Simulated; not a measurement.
A starting guess for SnO:

```yaml
crystal:
  lattice:
    - [0.00000, 2.55955, 2.55955]
    - [2.55955, 0.00000, 2.55955]
    - [2.55955, 2.55955, 0.00000]
  atoms:
    - { symbol: O, position: [0.75000, 0.75000, 0.75000] }
    - { symbol: Sn, position: [0.00000, 0.00000, 0.00000] }
```

**Question.** What pressure does PBEsol in a plane-wave PAW code find here?

**Answer.** 12.9 GPa.

**Question.** Cell and atoms are relaxed under the start's symmetry. What changes?

**Answer.** The volume grows by 15.8 % and the energy changes by -92 meV/atom; space group F-43m. Structure at the end of this first relaxation, on an 8×8×8 k-mesh:
```yaml
crystal:
  lattice:
    - [0.00000, 2.68761, 2.68761]
    - [2.68761, 0.00000, 2.68761]
    - [2.68761, 2.68761, 0.00000]
  atoms:
    - { symbol: O, position: [0.75000, 0.75000, 0.75000] }
    - { symbol: Sn, position: [0.00000, 0.00000, 0.00000] }
```

A made-up cell: these elements were put on the sites of a structure type; neither database checked (COD, Materials Project) lists it. It is not the phase usual at ambient conditions (space group No. 129). The PBEsol relaxation kept the symmetry of its start; whether a distortion lowers the energy is not shown. Spin–orbit coupling is left out wherever it is not named.

Potentials: the later of the program's two PAW sets.
